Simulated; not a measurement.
Input file for the program:

Input:
```yaml
crystal:
  lattice:
    - [0.0, 4.4637873711, 4.4637873711]
    - [4.4637873711, 0.0, 4.4637873711]
    - [4.4637873711, 4.4637873711, 0.0]
  atoms:
    - { symbol: Cs, position: [0.25, 0.25, 0.25] }
    - { symbol: Cs, position: [0.75, 0.75, 0.75] }
    - { symbol: Na, position: [0.5, 0.5, 0.5] }
    - { symbol: Bi, position: [0.0, 0.0, 0.0] }
    - { symbol: F, position: [0.2505046561, 0.2505046561, 0.7494953439] }
    - { symbol: F, position: [0.7494953439, 0.7494953439, 0.2505046561] }
    - { symbol: F, position: [0.7494953439, 0.2505046561, 0.2505046561] }
    - { symbol: F, position: [0.2505046561, 0.7494953439, 0.7494953439] }
    - { symbol: F, position: [0.2505046561, 0.7494953439, 0.2505046561] }
    - { symbol: F, position: [0.7494953439, 0.2505046561, 0.7494953439] }
kpoints:
  mp_grid: { grid: [6, 6, 6] }
hamiltonian:
  xc: lda
  pseudopotentials: { kind: paw }
scf:
  occupations: { method: fixed }
elastic: { mode: relaxed_ion, stencil: two_point, amplitude: 0.005, f_tol: 0.0005 }
```

Output (shortened):

```
Pseudopotential: Cs, paw, valence charge 9
Pseudopotential: Na, paw, valence charge 9
Pseudopotential: Bi, paw, valence charge 15
Pseudopotential: F, paw, valence charge 7
Functional definition: SPW92
Crystal: 10 atoms, lattice volume = 177.885 Å³
Basis set: ecut = 420 eV, 3479 PW (Γ)
Bands: 52, of which v1, the nominal top of the filled ones, is band 42 counted from 1 (41 counted from 0)
Symmetry: 48 space group operations
Space group: Fm-3m (ITA 225), of the structure as read, at distance tolerance 5.6e-5 Å
k-points: 16 of 216
SCF 1 converged in 11 iterations: F = -29334.844282 eV  dr2 = 5.78e-14
relax step   1: F+E_penalty+E_count = -29334.84428222 eV  Δ(F+E_penalty+E_count) = +0.000e0 eV  max|allowed force component| = 1.591e-3 eV/Å  Δτ_max = 0.0000 Å  (11 SCF iters, accepted)
Crystal: 10 atoms, lattice volume = 177.885 Å³
SCF 2 converged in 9 iterations: F = -29334.844283 eV  dr2 = 6.36e-14
relax step   2: F+E_penalty+E_count = -29334.84428271 eV  Δ(F+E_penalty+E_count) = -4.876e-7 eV  max|allowed force component| = 2.938e-6 eV/Å  Δτ_max = 0.0001 Å  (9 SCF iters, accepted)
Crystal: 10 atoms, lattice volume = 177.885 Å³
SCF 3 converged in 8 iterations: F = -29334.844283 eV  dr2 = 7.46e-14
Crystal: 10 atoms, lattice volume = 176.996 Å³
Symmetry: 16 space group operations
k-points: 30 of 216
SCF 4 converged in 12 iterations: F = -29334.842414 eV  dr2 = 6.06e-14
relax step   1: F+E_penalty+E_count = -29334.84241430 eV  Δ(F+E_penalty+E_count) = +0.000e0 eV  max|allowed force component| = 8.490e-2 eV/Å  Δτ_max = 0.0000 Å  (12 SCF iters, accepted)
Crystal: 10 atoms, lattice volume = 176.996 Å³
SCF 5 converged in 10 iterations: F = -29334.842960 eV  dr2 = 6.97e-14
relax step   2: F+E_penalty+E_count = -29334.84296018 eV  Δ(F+E_penalty+E_count) = -5.459e-4 eV  max|allowed force component| = 1.446e-2 eV/Å  Δτ_max = 0.0054 Å  (10 SCF iters, accepted)
Crystal: 10 atoms, lattice volume = 176.996 Å³
SCF 6 converged in 9 iterations: F = -29334.842995 eV  dr2 = 1.61e-14
relax step   3: F+E_penalty+E_count = -29334.84299486 eV  Δ(F+E_penalty+E_count) = -3.469e-5 eV  max|allowed force component| = 2.655e-3 eV/Å  Δτ_max = 0.0013 Å  (9 SCF iters, accepted)
Crystal: 10 atoms, lattice volume = 176.996 Å³
SCF 7 converged in 8 iterations: F = -29334.842996 eV  dr2 = 5.60e-14
relax step   4: F+E_penalty+E_count = -29334.84299616 eV  Δ(F+E_penalty+E_count) = -1.299e-6 eV  max|allowed force component| = 7.348e-5 eV/Å  Δτ_max = 0.0002 Å  (8 SCF iters, accepted)
Crystal: 10 atoms, lattice volume = 176.996 Å³
SCF 8 converged in 2 iterations: F = -29334.842996 eV  dr2 = 2.40e-14
Crystal: 10 atoms, lattice volume = 178.775 Å³
SCF 9 converged in 12 iterations: F = -29334.842331 eV  dr2 = 4.66e-14
relax step   1: F+E_penalty+E_count = -29334.84233085 eV  Δ(F+E_penalty+E_count) = +0.000e0 eV  max|allowed force component| = 8.034e-2 eV/Å  Δτ_max = 0.0000 Å  (12 SCF iters, accepted)
Crystal: 10 atoms, lattice volume = 178.775 Å³
SCF 10 converged in 10 iterations: F = -29334.842899 eV  dr2 = 3.80e-14
relax step   2: F+E_penalty+E_count = -29334.84289895 eV  Δ(F+E_penalty+E_count) = -5.681e-4 eV  max|allowed force component| = 8.913e-3 eV/Å  Δτ_max = 0.0063 Å  (10 SCF iters, accepted)
Crystal: 10 atoms, lattice volume = 178.775 Å³
SCF 11 converged in 9 iterations: F = -29334.842906 eV  dr2 = 2.14e-14
relax step   3: F+E_penalty+E_count = -29334.84290596 eV  Δ(F+E_penalty+E_count) = -7.007e-6 eV  max|allowed force component| = 1.008e-4 eV/Å  Δτ_max = 0.0008 Å  (9 SCF iters, accepted)
Crystal: 10 atoms, lattice volume = 178.775 Å³
SCF 12 converged in 2 iterations: F = -29334.842906 eV  dr2 = 7.18e-15
Crystal: 10 atoms, lattice volume = 177.884 Å³
Symmetry: 8 space group operations
k-points: 46 of 216
SCF 13 converged in 11 iterations: F = -29334.843911 eV  dr2 = 9.02e-14
relax step   1: F+E_penalty+E_count = -29334.84391118 eV  Δ(F+E_penalty+E_count) = +0.000e0 eV  max|allowed force component| = 7.589e-3 eV/Å  Δτ_max = 0.0000 Å  (11 SCF iters, accepted)
Crystal: 10 atoms, lattice volume = 177.884 Å³
SCF 14 converged in 10 iterations: F = -29334.843909 eV  dr2 = 2.11e-14
relax step   2: F+E_penalty+E_count = -29334.84390884 eV  Δ(F+E_penalty+E_count) = +2.345e-6 eV  max|allowed force component| = 7.614e-3 eV/Å  Δτ_max = 0.0068 Å  (10 SCF iters, rejected (line search))
Crystal: 10 atoms, lattice volume = 177.884 Å³
SCF 15 converged in 10 iterations: F = -29334.843941 eV  dr2 = 8.45e-15
relax step   3: F+E_penalty+E_count = -29334.84394088 eV  Δ(F+E_penalty+E_count) = -2.969e-5 eV  max|allowed force component| = 1.348e-4 eV/Å  Δτ_max = 0.0034 Å  (10 SCF iters, accepted)
Crystal: 10 atoms, lattice volume = 177.884 Å³
SCF 16 converged in 2 iterations: F = -29334.843941 eV  dr2 = 2.83e-15
Crystal: 10 atoms, lattice volume = 177.884 Å³
SCF 17 converged in 12 iterations: F = -29334.843911 eV  dr2 = 6.93e-15
relax step   1: F+E_penalty+E_count = -29334.84391125 eV  Δ(F+E_penalty+E_count) = +0.000e0 eV  max|allowed force component| = 7.589e-3 eV/Å  Δτ_max = 0.0000 Å  (12 SCF iters, accepted)
Crystal: 10 atoms, lattice volume = 177.884 Å³
SCF 18 converged in 11 iterations: F = -29334.843941 eV  dr2 = 1.50e-14
relax step   2: F+E_penalty+E_count = -29334.84394098 eV  Δ(F+E_penalty+E_count) = -2.973e-5 eV  max|allowed force component| = 8.441e-5 eV/Å  Δτ_max = 0.0034 Å  (11 SCF iters, accepted)
Crystal: 10 atoms, lattice volume = 177.884 Å³
SCF 19 converged in 2 iterations: F = -29334.843941 eV  dr2 = 3.95e-15
SCF converged after 8 iterations
Stability not checked: this state was not tested for a lower state beside it, because too few of the mixer's solves of this state at the end of the SCF gave a …
Free energy (F): -29334.844283 eV
Harris-Foulkes:  -29334.844283 eV  (|F-HF|=0.00e0)
Internal energy: -29334.844283 eV  (E = F + TS)
E sigma→0 (E₀):  -29334.844283 eV
Fermi energy:    4.512857 eV
--- Per-component energies (eV) ---
  E_band       = -546.872726
  E_kinetic    = 1942.754875
  E_local      = -7170.254208  (includes V_loc(G=0)·N_el)
  E_nonlocal   = 1205.802264
  E_hartree    = 2655.805213
  E_xc         = -1007.838537
  E_vxc        = -1060.321610  (∫ρ·V_xc dr)
  E_paw        = -21526.823429  (= ΣΔE_a)
  E_vpaw       = -776.475990  (= ΣTr[D̂ρ^β])
  E_aug_tail   = 0.011529  (compensation charges beyond the density's cutoff)
  E_ewald      = -5435.658618
  E_core_change = 1.356628  (= ΣΔE_core)
  E_smearing   =  0.000000  (= −TS)
  E_closure    = 0.000000  (closes the sum)
  Σ components = -29334.844283   (vs F -29334.844283, Δ=0.00e0)
--- Forces (eV/Å), atoms counted from 1 ---
  atom   1  Cs     0.00000000     0.00000000     0.00000000
  atom   2  Cs     0.00000000     0.00000000     0.00000000
  atom   3  Na     0.00000000     0.00000000     0.00000000
  atom   4  Bi     0.00000000     0.00000000     0.00000000
  atom   5  F      0.00000000     0.00000000    -0.00000296
  atom   6  F      0.00000000     0.00000000     0.00000296
  atom   7  F     -0.00000296     0.00000000     0.00000000
  atom   8  F      0.00000296     0.00000000     0.00000000
  atom   9  F      0.00000000    -0.00000296     0.00000000
  atom  10  F      0.00000000     0.00000296     0.00000000
  max |Σ_I F_I| component: 9.62e-19 eV/Å
--- Stress (GPa, compression-positive) ---
       -0.009454       0.000000       0.000000
        0.000000      -0.009454       0.000000
        0.000000       0.000000      -0.009454
  P = ⅓ Tr σ = -0.0095 GPa (-0.095 kbar)
--- Band table (eV; the first three rows and the last of 16) ---
  k-point 0: bands = ["-42.8305", "-17.3588", "-17.3588", "-16.6333", "-16.5714", "-16.5714", "-16.5714", "-16.3374", "-16.3374", "-16.3374", "-15.1875", "-15.1875", "-15.1875", "-15.1862", "-15.1862", "-14.2717", "-14.2306", "-4.6960", "-1.8029", "-1.8029", …
  k-point 1: bands = ["-42.8305", "-17.3679", "-17.3679", "-16.6291", "-16.5716", "-16.5714", "-16.5714", "-16.3246", "-16.2956", "-16.2956", "-15.3707", "-15.3707", "-15.2002", "-15.0364", "-15.0364", "-14.2776", "-14.2409", "-4.6716", "-1.7503", "-1.7503", …
  k-point 2: bands = ["-42.8305", "-17.3851", "-17.3851", "-16.6210", "-16.5715", "-16.5713", "-16.5713", "-16.2979", "-16.1964", "-16.1964", "-15.5515", "-15.5515", "-15.2270", "-14.9389", "-14.9389", "-14.2865", "-14.2641", "-4.6217", "-1.6206", "-1.6206", …
  k-point 15: bands = ["-42.8305", "-17.3878", "-17.3729", "-16.5725", "-16.5716", "-16.5711", "-16.4884", "-16.3671", "-16.3516", "-16.2191", "-15.4837", "-15.2456", "-15.1931", "-15.1896", "-14.9853", "-14.2989", "-14.2881", "-4.5929", "-1.5162", "-1.4678", …
--- Elastic constants: 2 strain directions × 2 members + reference (group order 48) ---
  dense FFT box of the reference and of every strained cell: 45×45×45
  strains applied: 11, 23; error gains: componentwise 1.00 (the most a stress slope's error grows in a printed constant), spectral 1.73 (1 for all six strains …
  reference relaxed by the batch: 2 steps …
  largest displacement 1.0e-4 Å; the constants are those of the deck's cell at these positions:
  atoms:
    - { symbol: Cs, position: [0.25, 0.25, 0.25] }
    - { symbol: Cs, position: [0.75, 0.75, 0.75] }
    - { symbol: Na, position: [0.5, 0.5, 0.5] }
    - { symbol: Bi, position: [0.0, 0.0, 0.0] }
    - { symbol: F, position: [0.25051612094483355, 0.25051612094483355, 0.7494838790551664] }
    - { symbol: F, position: [0.7494838790551667, 0.7494838790551667, 0.25051612094483333] }
    - { symbol: F, position: [0.7494838790551664, 0.25051612094483355, 0.25051612094483355] }
    - { symbol: F, position: [0.25051612094483333, 0.7494838790551667, 0.7494838790551666] }
    - { symbol: F, position: [0.25051612094483355, 0.7494838790551664, 0.25051612094483355] }
    - { symbol: F, position: [0.7494838790551667, 0.25051612094483333, 0.7494838790551666] }
  C = ∂σ_k/∂η_j (tension-positive GPa; Voigt order 11 22 33 23 13 12):
        83.256     25.337     25.337      0.000      0.000      0.000
        25.337     83.256     25.337      0.000      0.000      0.000
        25.337     25.337     83.256      0.000      0.000      0.000
         0.000      0.000      0.000     17.928      0.000      0.000
         0.000      0.000      0.000      0.000     17.928      0.000
         0.000      0.000      0.000      0.000      0.000     17.928
  reference stress σ⁰ (GPa):      0.009      0.009      0.009      0.000      0.000      0.000
  moduli (Voigt/Reuss/Hill, GPa): K = 44.64/44.64/44.64   G = 22.34/21.15/21.75   E = 56.12   ν = 0.290
  mechanically stable: yes (min eigenvalue of sym C = 17.93 GPa)
  strain η (Voigt 11):  stress-route row diagonal C_11 = 83.26 GPa, energy-path curvature d²(F+E_count+ΔE)/dδ²/Ω₀ = 83.55 GPa
         δ    σ_11 (GPa)             F (eV)   n_scf  n_hpsi   n_pw
    -5.000e-3      -0.4221      -29334.8429962       2   13172   3482   relax 4 steps, max|allowed force component| 7.35e-5 eV/Å
     5.000e-3       0.4105      -29334.8429060       2   13217   3515   relax 3 steps, max|allowed force component| 1.01e-4 eV/Å
  strain η (Voigt 23):  stress-route row diagonal C_44 = 17.93 GPa, energy-path curvature d²(F+E_count+ΔE)/dδ²/Ω₀ = 18.30 GPa
         δ    σ_23 (GPa)             F (eV)   n_scf  n_hpsi   n_pw
    -5.000e-3      -0.0896      -29334.8439409       2   20338   3498   relax 3 steps, max|allowed force component| 1.35e-4 eV/Å
     5.000e-3       0.0896      -29334.8439410       2   20540   3498   relax 2 steps, max|allowed force component| 8.44e-5 eV/Å
```

Cost: about 7 core-minutes (a rough figure) on shared cores.

The workflow started from a Materials Project entry (that database holds measured and hypothetical structures alike); the Crystallography Open Database files this formula in space group No. 225, but the cells were not matched. Its standing as an ambient phase is unchecked. Symmetry was held in the LDA relaxation; of distortions, only those at the zone centre were tested. Spin–orbit coupling is left out wherever it is not named.

Potentials: the later of the program's two PAW sets.

The program is a plane-wave DFT code.
